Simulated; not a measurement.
LuIr₂:
```
CELL_PARAMETERS angstrom
      0.00000     3.75743     3.75743
      3.75743     0.00000     3.75743
      3.75743     3.75743     0.00000
ATOMIC_POSITIONS crystal
  Ir 0.12500 0.12500 0.12500
  Ir 0.62500 0.12500 0.12500
  Ir 0.12500 0.12500 0.62500
  Ir 0.12500 0.62500 0.12500
  Lu 0.50000 0.50000 0.50000
  Lu 0.75000 0.75000 0.75000
```

Relaxed with PBE. Special points in fractions of this cell's reciprocal vectors: Γ (0.000, 0.000, 0.000); X (0.500, 0.000, 0.500); U (0.625, 0.250, 0.625); K (0.375, 0.375, 0.750); L (0.500, 0.500, 0.500); W (0.500, 0.250, 0.750).

**Question.** List the band energies nearest the Fermi level at these points for PBE in a plane-wave PAW code.

**Answer.** In eV from the Fermi level; about four levels below and three above (degenerate sets whole), none deeper than 8.9 eV; points with the same levels are listed once.

| k | below | above |
|---|---|---|
| Γ | -0.52 -0.52 -0.07 -0.07 -0.07 | 1.04 2.29 2.29 2.29 |
| X | -0.64 -0.64 -0.54 -0.54 | 0.43 0.43 2.77 2.77 |
| U | -1.90 -1.17 -1.08 -0.33 | 0.08 0.74 0.83 |
| L | -0.80 -0.80 -0.75 -0.31 -0.31 | 1.00 1.30 1.30 |
| W | -1.58 -1.58 -1.46 -1.46 | 0.04 0.04 0.84 0.84 |

Space group Fd-3m (cubic Laves (MgCu2 type)). The workflow started from an entry of the Crystallography Open Database (COD). Whether it is the stable phase at ambient conditions was not checked. The PBE relaxation kept the symmetry of its start; whether a distortion lowers the energy is not shown. The run is not spin-polarised. Scalar-relativistic: spin–orbit coupling is off unless named, which matters more the heavier the elements.

Potentials: the later of the program's two PAW sets.
